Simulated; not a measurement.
Given:

B$_{2}$Ir:
```yaml
crystal:
  lattice:
    - [3.09841, 0.00000, 0.00000]
    - [-1.54920, 2.68330, 0.00000]
    - [0.00000, 0.00000, 3.18187]
  atoms:
    - { symbol: Ir, position: [0.00000, 0.00000, 0.00000] }
    - { symbol: B, position: [0.33333, 0.66667, 0.50000] }
    - { symbol: B, position: [0.66667, 0.33333, 0.50000] }
```

This is the PBEsol-relaxed structure.

### Question
All from DFT-PBEsol with PAW potentials, unless another level is named. Predict the highest zone-centre frequency.

### Answer
641 cm⁻¹.

### Question
And the bulk modulus (Birch–Murnaghan fit)?

### Answer
308 GPa.

Space group P6/mmm. A made-up cell: these elements were put on the sites of a structure type; neither database checked (COD, Materials Project) lists it. Whether it is the stable phase at ambient conditions was not checked. The PBEsol relaxation kept the symmetry of its start. At this level the phase is dynamically unstable (imaginary phonons). No spin polarisation was allowed. As this level gives no gap, phonon frequencies hold no LO–TO term and depend on the k-mesh and smearing (Fermi–Dirac, 0.1 eV here). Spin–orbit coupling is left out wherever it is not named.

Potentials: the earlier of the program's two PAW sets. The files were generated under PBE; for other functionals the program regenerates the frozen cores, and for LDA and PBEsol the local potential too.
